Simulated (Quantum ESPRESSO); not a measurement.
# GaSi3Ge4: input and log of a self-consistent run

Simulated, not a measurement. The program is pw.x of Quantum ESPRESSO 7.5 (plane-wave density functional theory). The cell is made up: 8 atoms on a zincblende/diamond lattice, with randomly drawn elements, strain and displacements, not relaxed. PseudoDojo standard norm-conserving files (v0.5 for PBE, v0.4.1 for LDA and PBEsol) set the functional; there is no spin polarisation, spin-orbit coupling or dispersion term, and the masses in the input are unused placeholders. A spin-polarised start on this cell or one of its family kept no moment.

Input:

```
&control calculation='scf', pseudo_dir='./dojo.nc.sr.pbe.v0_5.standard.upf', outdir='./o', disk_io='medium', tprnfor=.true., tstress=.true. /
&system ibrav=0, nat=8, ntyp=3, nbnd=51, ecutwfc=79.96652505, nosym=.true., tot_charge=0,
 occupations='smearing', smearing='fd', degauss=0.0073498644
/
&electrons conv_thr=7.350e-09, electron_maxstep=60, /
ATOMIC_SPECIES
Ga 1.0 Ga.upf
Ge 1.0 Ge.upf
Si 1.0 Si.upf
CELL_PARAMETERS angstrom
5.5978 0.0287 -0.0942
0.0287 5.55 -0.068
-0.0942 -0.068 5.5688
ATOMIC_POSITIONS angstrom
Ga 0.0295 0.0299 -0.0158
Si -0.056 2.7081 2.6908
Ge 2.7696 -0.0119 2.7532
Si 2.8293 2.8387 -0.0812
Ge 1.3819 1.3577 1.2376
Ge 1.3943 4.0901 4.0542
Ge 4.0746 1.3499 4.1388
Si 4.1716 4.2253 1.2597
K_POINTS automatic
6 6 6 1 1 1
```

The log is shortened where brackets say so; the opening notice, blank lines, dates and the lines on written files are dropped, and the path of the files is cut. It prints rydbergs, bohrs and kilobars, and counts compression as positive stress.

```
     Program PWSCF v.7.5
     Parallel version (MPI & OpenMP), running on       1 processor cores
     Number of MPI processes:                 1
     Threads/MPI process:                     1
     [start-up lines left out]
     bravais-lattice index     =            0
     lattice parameter (alat)  =      10.5799  a.u.
     unit-cell volume          =    1166.9959 (a.u.)^3
     number of atoms/cell      =            8
     number of atomic types    =            3
     number of electrons       =        81.00
     number of Kohn-Sham states=           51
     kinetic-energy cutoff     =      79.9665  Ry
     charge density cutoff     =     319.8661  Ry
     scf convergence threshold =      7.3E-09
     mixing beta               =       0.7000
     number of iterations used =            8  plain     mixing
     Exchange-correlation= PBE
                           (   1   4   3   4   0   0   0)
     [axes and pseudopotential details left out]
   Cartesian axes
     site n.     atom                  positions (alat units)
         1        Ga     tau(   1) = (   0.0052691   0.0053406  -0.0028221  )
         2        Si     tau(   2) = (  -0.0100024   0.4837045   0.4806145  )
         3        Ge     tau(   3) = (   0.4946893  -0.0021255   0.4917600  )
         4        Si     tau(   4) = (   0.5053525   0.5070315  -0.0145035  )
         5        Ge     tau(   5) = (   0.2468267   0.2425042   0.2210527  )
         6        Ge     tau(   6) = (   0.2490415   0.7305490   0.7241368  )
         7        Ge     tau(   7) = (   0.7277805   0.2411110   0.7392475  )
         8        Si     tau(   8) = (   0.7451061   0.7546976   0.2250000  )
     number of k points=   108  Fermi-Dirac smearing, width (Ry)=  0.0073
     Number of k-points >= 100: set verbosity='high' to print them.
     Dense  grid:   112675 G-vectors     FFT dimensions: (  64,  60,  60)
     Estimated max dynamical RAM per process >     160.24 MB
     Initial potential from superposition of free atoms
     starting charge      80.9922, renormalised to      81.0000
     Starting wfcs are   57 randomized atomic wfcs
     total cpu time spent up to now is       54.8 secs
     per-process dynamical memory:    92.9 Mb
     Self-consistent Calculation
     iteration #  1     ecut=    79.97 Ry     beta= 0.70
     Davidson diagonalization with overlap
     ethr =  1.00E-02,  avg # of iterations =  4.1
     Threshold (ethr) on eigenvalues was too large:
     Diagonalizing with lowered threshold
     Davidson diagonalization with overlap
     ethr =  1.64E-04,  avg # of iterations =  6.7
     total cpu time spent up to now is      346.2 secs
     total energy              =    -892.82413740 Ry
     estimated scf accuracy    <       0.14612825 Ry
     iteration #  2     ecut=    79.97 Ry     beta= 0.70
     Davidson diagonalization with overlap
     ethr =  1.80E-04,  avg # of iterations =  2.0
     total cpu time spent up to now is      466.7 secs
     total energy              =    -892.82924068 Ry
     estimated scf accuracy    <       0.01626487 Ry
     iteration #  3     ecut=    79.97 Ry     beta= 0.70
     Davidson diagonalization with overlap
     ethr =  2.01E-05,  avg # of iterations =  4.4
     total cpu time spent up to now is      617.5 secs
     total energy              =    -892.83145913 Ry
     estimated scf accuracy    <       0.01418993 Ry
     iteration #  4     ecut=    79.97 Ry     beta= 0.70
     Davidson diagonalization with overlap
     ethr =  1.75E-05,  avg # of iterations =  2.1
     total cpu time spent up to now is      748.1 secs
     total energy              =    -892.83447100 Ry
     estimated scf accuracy    <       0.00039224 Ry
     iteration #  5     ecut=    79.97 Ry     beta= 0.70
     Davidson diagonalization with overlap
     ethr =  4.84E-07,  avg # of iterations =  7.0
     total cpu time spent up to now is      915.2 secs
     total energy              =    -892.83457513 Ry
     estimated scf accuracy    <       0.00004017 Ry
     iteration #  6     ecut=    79.97 Ry     beta= 0.70
     Davidson diagonalization with overlap
     ethr =  4.96E-08,  avg # of iterations =  2.7
     total cpu time spent up to now is     1053.1 secs
     total energy              =    -892.83458282 Ry
     estimated scf accuracy    <       0.00001707 Ry
     iteration #  7     ecut=    79.97 Ry     beta= 0.70
     Davidson diagonalization with overlap
     ethr =  2.11E-08,  avg # of iterations =  2.0
     total cpu time spent up to now is     1174.5 secs
     total energy              =    -892.83458677 Ry
     estimated scf accuracy    <       0.00000064 Ry
     iteration #  8     ecut=    79.97 Ry     beta= 0.70
     Davidson diagonalization with overlap
     ethr =  7.85E-10,  avg # of iterations =  2.8
     total cpu time spent up to now is     1315.4 secs
     total energy              =    -892.83458694 Ry
     estimated scf accuracy    <       0.00000007 Ry
     iteration #  9     ecut=    79.97 Ry     beta= 0.70
     Davidson diagonalization with overlap
     ethr =  8.37E-11,  avg # of iterations =  2.9
     total cpu time spent up to now is     1446.2 secs
     total energy              =    -892.83458696 Ry
     estimated scf accuracy    <       0.00000002 Ry
     iteration # 10     ecut=    79.97 Ry     beta= 0.70
     Davidson diagonalization with overlap
     ethr =  2.08E-11,  avg # of iterations =  2.1
     total cpu time spent up to now is     1558.7 secs
     End of self-consistent calculation
     Number of k-points >= 100: set verbosity='high' to print the bands.
     the Fermi energy is     7.7064 ev
!    total energy              =    -892.83458697 Ry
     estimated scf accuracy    <          2.7E-09 Ry
     smearing contrib. (-TS)   =      -0.00654521 Ry
     internal energy E=F+TS    =    -892.82804176 Ry
     The total energy is F=E-TS. E is the sum of the following terms:
     one-electron contribution =    -523.88589806 Ry
     hartree contribution      =     315.40313486 Ry
     xc contribution           =    -225.71791362 Ry
     ewald contribution        =    -458.62736493 Ry
     convergence has been achieved in  10 iterations
     Forces acting on atoms (cartesian axes, Ry/au):
     atom    1 type  1   force =    -0.03471315   -0.05642373   -0.01443065
     atom    2 type  3   force =    -0.01498965    0.00393522    0.00355729
     atom    3 type  2   force =    -0.02101009   -0.01332865   -0.02509833
     atom    4 type  3   force =    -0.00362468   -0.00422441    0.01871898
     atom    5 type  2   force =     0.03164609    0.04896314    0.03827702
     atom    6 type  2   force =    -0.02452819   -0.00274139   -0.00394075
     atom    7 type  2   force =     0.03746652    0.04112919   -0.01237144
     atom    8 type  3   force =     0.02975316   -0.01730936   -0.00471212
     Total force =     0.128157     Total SCF correction =     0.000290
     Computing stress (Cartesian axis) and pressure
          total   stress  (Ry/bohr**3)                   (kbar)     P=       36.19
   0.00025979   0.00002364   0.00023509           38.22        3.48       34.58
   0.00002364   0.00025097   0.00019551            3.48       36.92       28.76
   0.00023509   0.00019551   0.00022722           34.58       28.76       33.43
     init_run     :     48.47s CPU     54.69s WALL (       1 calls)
     electrons    :   1450.09s CPU   1503.88s WALL (       1 calls)
     forces       :     19.31s CPU     19.48s WALL (       1 calls)
     stress       :     54.32s CPU     54.57s WALL (       1 calls)
     [timing details left out]
     PWSCF        :  26m12.62s CPU  27m15.03s WALL
     JOB DONE.
```

In other units: free energy -12147.633 eV for the cell, pressure 3.62 GPa, largest force component 1.451 eV/Å. A rerun of a related cell, with the same atoms placed differently, at 1377 eV and a 8 x 8 x 8 mesh moved values by no more than 0.011 eV in energy, 0.10 GPa in stress and 0.018 eV/Å in force.